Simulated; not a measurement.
According to LDA in a plane-wave PAW code, WO3 in the orthorhombic phase (Pbcm; W on 4d, O on 4d, O on 4c, O on 4d) relaxes to a = 3.821 Å, b = 7.625 Å, c = 7.453 Å. Against the elements it lies at -2.24 eV/atom, with no fitted shifts.

It is gapped at this level: 1.23 eV (smallest direct gap 1.24 eV).

The elastic constants imply a Debye temperature near 374 K. Without the LO–TO term the highest mode at Γ lies at 1056 cm⁻¹.

The first step of the workflow began from a Materials Project structure, measured or hypothetical; the Crystallography Open Database copy checked does not list it. COD files the formula under space group No. 2, 14, 62, 129, 130, 191. Whether it is the stable phase at ambient conditions was not checked. Symmetry was held in the LDA relaxation; phonons show weakly imaginary modes. The run is not spin-polarised. No Hubbard U is applied. Point labels and valley counts follow the cell and symmetry of the run, lower than the named group. On the denser mesh and wider smearing of the elastic run this cell carries a stress of 1.2 GPa. The references are the lowest solids computed at this level, not always the standard phases (solids in place of the gases). Spin–orbit coupling is left out wherever it is not named.

Potentials: the later of the program's two PAW sets.
